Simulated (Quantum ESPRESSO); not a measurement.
Y2MgSe4, space group Fd-3m (No. 227):

```
MgY2Se4
1.0
    0.00000     5.81777     5.81777
    5.81777     0.00000     5.81777
    5.81777     5.81777     0.00000
Y Mg Se
4 2 8
Direct
  0.62500   0.12500   0.62500
  0.62500   0.62500   0.62500
  0.12500   0.62500   0.62500
  0.62500   0.62500   0.12500
  0.25000   0.25000   0.25000
  0.00000   0.00000   0.00000
  0.87052   0.87052   0.38844
  0.37948   0.86156   0.37948
  0.87052   0.87052   0.87052
  0.86156   0.37948   0.37948
  0.87052   0.38844   0.87052
  0.37948   0.37948   0.86156
  0.38844   0.87052   0.87052
  0.37948   0.37948   0.37948
```
The cell comes from the Materials Project (a computed structure). It is Y2MgSe4 in Fd-3m; whether this form has been observed was not checked. Stability against distortions was not tested. The run has no spin polarisation.

| site | Wyckoff letter | site symmetry |
|---|---|---|
| Y | c | -3m |
| Mg | b | -43m |
| Se | e | 3m |

Cores are frozen. Y, Se had no test against all-electron runs.

Q: Where does symmetry force the field gradient to vanish or to be axial, and what does the PAW reconstruction of the field gradient on a scalar-relativistic PBE ground state (a modified build of Quantum ESPRESSO, JTH datasets) give?

A: 
| site | by symmetry | Vzz (a.u.) | η_Q |
|---|---|---|---|
| Y | axial, η = 0 (an axis of order 3 or more) | 0.077 | 0.00 |
| Mg | vanishes (cubic site) | 0 | – |
| Se | axial, η = 0 (an axis of order 3 or more) | 0.753 | 0.00 |
